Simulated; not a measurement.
Given:

HgI₂:
Space group Cmc2₁ (No. 36); a = 5.4077 Å, b = 7.5726 Å, c = 14.4704 Å, α = 90.00°, β = 90.00°, γ = 90.00°

```csv
atom,site,symmetry,x,y,z
Hg,4a,m..,0.0000,0.3498,0.0007
I,4a,m..,0.0000,0.6012,0.1275
I,4a,m..,0.0000,0.0960,0.8751
```
(The calculation used a cell of 6 atoms; values per cell refer to that cell.)

This is the PBE-relaxed structure.

All from plane-wave PAW PBE, unless another level is named. Predict the band gap.

2.40 eV (smallest direct gap 2.41 eV).

Next, the weight of the valence-edge state by species (Voronoi cells)?

I 92 %, Hg 8 %.

And the conduction-band minimum?

at Γ.

What about the weight of the conduction-edge state by species (Voronoi cells)?

I 67 %, Hg 33 %.

Space group Cmc2_1. The workflow started from a Materials Project entry (that database holds measured and hypothetical structures alike); the Crystallography Open Database files this formula in space group No. 36, but the cells were not matched. Its standing as an ambient phase is unchecked. The cell was relaxed with PBE under the symmetry of its start; its stability against distortions is not shown here. The volume lies over 15 % above that of the usual cell of this phase: another minimum, or an error of the functional. A crystal of weakly bound molecules computed without a dispersion correction: the cell and the soft elastic constants depend strongly on that. Spin–orbit coupling is left out wherever it is not named.

Potentials: the later of the program's two PAW sets.
